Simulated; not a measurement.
**LuTe3**

Computed with an electronic-structure code (plane waves, PAW, 500 eV cutoff): r²SCAN, scalar-relativistic, no spin polarisation, 8×8×8 k-mesh, Gaussian smearing of 0.05 eV; PAW files: the program's generated set soft_2.

```cif
data_structure
_symmetry_space_group_name_H-M 'Cmcm'
_symmetry_Int_Tables_number 63
_cell_length_a 4.3343
_cell_length_b 25.9800
_cell_length_c 4.2706
_cell_angle_alpha 90.000
_cell_angle_beta 90.000
_cell_angle_gamma 90.000
_cell_volume 480.89
loop_
_atom_site_label
_atom_site_type_symbol
_atom_site_symmetry_multiplicity
_atom_site_Wyckoff_symbol
_atom_site_fract_x
_atom_site_fract_y
_atom_site_fract_z
_atom_site_occupancy
Lu1 Lu 4 c 0.50000 0.32747 0.25000 1
Te1 Te 4 c 0.00000 0.07671 0.25000 1
Te2 Te 4 c 0.00000 0.42304 0.25000 1
Te3 Te 4 c 0.50000 0.20716 0.25000 1
```

The chain of runs began from a structure of the Materials Project database, expanded in volume; all values here are this work's own. Such entries can be computed or ordered models and not known phases.

Question: Which orbitals carry the states at the Fermi level, and how many states are there?

Answer: Within 0.1 eV of it: Te 5p 88 % (shares among the projected shells). The density of states at the Fermi level is about 1.7 states/eV per cell, averaged over 0.3 eV.

Density of states (tetrahedra, averaged over 0.3 eV; states/eV per cell of 8 atoms; energy in eV from the Fermi level; projections on Löwdin-orthogonalised atomic orbitals, summed over sites):

```tsv
E	total	Te 5p	Lu 4f	Lu 5d	Lu 6s	Te 5s
-6.70	0.0	0.0	0.0	0.0	0.0	0.0
-6.40	0.7	0.6	0.0	0.0	0.0	0.0
-6.10	1.4	1.3	0.1	0.1	0.0	0.0
-5.80	2.3	1.6	0.5	0.1	0.0	0.0
-5.50	93.0	1.8	90.9	0.1	0.1	0.1
-5.20	3.0	1.7	1.1	0.1	0.0	0.1
-4.90	4.4	3.4	0.3	0.2	0.3	0.2
-4.60	5.4	4.4	0.1	0.3	0.4	0.2
-4.30	4.8	3.9	0.1	0.3	0.3	0.2
-4.00	6.3	5.2	0.0	0.6	0.3	0.2
-3.70	4.1	3.3	0.0	0.3	0.1	0.2
-3.40	4.9	4.1	0.0	0.4	0.1	0.2
-3.10	5.7	4.7	0.0	0.5	0.1	0.2
-2.80	4.9	4.1	0.0	0.5	0.1	0.2
-2.50	7.1	5.8	0.0	0.8	0.1	0.3
-2.20	7.2	5.8	0.0	1.1	0.1	0.2
-1.90	6.1	4.8	0.0	0.9	0.1	0.2
-1.60	7.8	6.0	0.0	1.4	0.1	0.2
-1.30	7.7	5.9	0.0	1.5	0.0	0.1
-1.00	6.4	5.0	0.0	1.1	0.1	0.2
-0.70	3.8	3.1	0.0	0.5	0.0	0.1
-0.40	4.1	3.4	0.0	0.4	0.0	0.1
-0.10	2.0	1.7	0.0	0.1	0.0	0.1
0.20	1.6	1.3	0.0	0.1	0.0	0.1
0.50	1.4	1.2	0.0	0.1	0.0	0.1
0.80	1.4	1.2	0.0	0.1	0.0	0.1
1.10	1.4	1.2	0.0	0.1	0.0	0.1
1.40	1.5	1.2	0.0	0.1	0.0	0.1
1.70	1.7	1.2	0.0	0.3	0.0	0.1
2.00	2.3	1.4	0.0	0.6	0.1	0.1
2.30	4.5	1.9	0.0	1.5	0.6	0.1
2.60	7.6	2.1	0.0	3.8	0.9	0.2
2.90	10.5	2.0	0.0	6.4	0.7	0.3
3.20	10.7	2.2	0.0	6.2	0.8	0.4
3.50	9.1	1.9	0.0	5.1	0.8	0.4
3.80	9.1	2.0	0.0	5.3	0.6	0.3
4.10	7.4	1.6	0.0	4.0	0.3	0.3
```

Scalar-relativistic only: spin–orbit splittings of the heavy atoms' levels are missing. The structure is built of weakly bound layers, and this functional has no dispersion term, so their spacing and all that hangs on it (volume, the soft elastic constants, low modes, dielectric constants) are poorly given.

Cost: the r2SCAN single point behind this (8 atoms in its input) took 4.3 min of wall time on 4 threads of AMD EPYC 7B13 (Zen 3), with a peak memory of 5.5 GiB. The command was `dft run input.yaml --threads 4 --pin off --max-ram 8192MiB --backend cpu --events-out ev --progress --plain --runs-dir out`. The host was shared, and the program was a development build.
